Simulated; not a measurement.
With DFT-r²SCAN with PAW potentials, TeO₂ in the orthorhombic phase (P2_12_12_1; Te on 4a, O on 4a, O on 4a) relaxes to a = 4.435 Å, b = 4.884 Å, c = 8.780 Å. O on 4a has 2 nearest neighbours from 1.90 Å (bent). Against the elements it lies at -1.03 eV/atom, with no fitted shifts.

The Kohn–Sham gap is 3.50 eV (indirect).

The workflow started from a Materials Project entry (that database holds measured and hypothetical structures alike); the Crystallography Open Database files this formula in space group No. 19, but the cells were not matched. Its standing as an ambient phase is unchecked. The cell was relaxed with r²SCAN under the symmetry of its start; whether a distortion lowers the energy is not shown. The references are the lowest solids computed at this level, not always the standard phases (solids in place of the gases). Scalar-relativistic: spin–orbit coupling is off unless named, which matters more the heavier the elements.

Potentials: the earlier of the program's two PAW sets. The files were generated under PBE; for other functionals the program regenerates the frozen cores, and for LDA and PBEsol the local potential too.
